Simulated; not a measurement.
CoAs3:
```
CELL_PARAMETERS angstrom
     -4.13268     4.13268     4.13268
      4.13268    -4.13268     4.13268
      4.13268     4.13268    -4.13268
ATOMIC_POSITIONS crystal
  Co 0.50000 0.00000 0.00000
  Co 0.00000 0.50000 0.00000
  Co 0.50000 0.50000 0.50000
  Co 0.00000 0.00000 0.50000
  As 0.49308 0.34134 0.15173
  As 0.50692 0.65866 0.84827
  As 0.18961 0.34134 0.84827
  As 0.81039 0.65866 0.15173
  As 0.15173 0.49308 0.34134
  As 0.84827 0.50692 0.65866
  As 0.84827 0.18961 0.34134
  As 0.15173 0.81039 0.65866
  As 0.34134 0.15173 0.49308
  As 0.65866 0.84827 0.50692
  As 0.34134 0.84827 0.18961
  As 0.65866 0.15173 0.81039
```

Relaxed with PBE. Special points in fractions of this cell's reciprocal vectors: Γ (0.000, 0.000, 0.000); H (0.500, -0.500, 0.500); N (0.000, 0.000, 0.500); P (0.250, 0.250, 0.250).

Problem. List the band energies nearest the Fermi level at these points for PBE in a plane-wave PAW code.

Solution. In eV from the Fermi level; about four levels below and three above (degenerate sets whole), none deeper than 8.9 eV; points with the same levels are listed once.

```
k                          below                above
-  -----------------------------  -------------------
Γ  -1.44 -1.44 -1.18 -1.18 -0.95       0.02 0.02 0.02
H        -1.70 -1.56 -1.56 -1.56       0.39 0.39 0.39
N        -1.20 -1.06 -1.06 -0.97       0.49 0.68 1.02
P        -1.05 -1.05 -1.05 -0.78  0.54 1.15 1.15 1.15
```

Space group Im-3. The first step of the workflow began from a Materials Project structure, measured or hypothetical; the Crystallography Open Database files this formula in space group No. 204, but the cells were not matched. Whether it is the stable phase at ambient conditions was not checked. The cell was relaxed with PBE under the symmetry of its start; its stability against distortions is not shown here. No spin polarisation was allowed. The Fermi level of a semimetal is unsure by some 0.05 eV on such meshes. Scalar-relativistic: spin–orbit coupling is off unless named, which matters more the heavier the elements.

Potentials: the earlier of the program's two PAW sets.
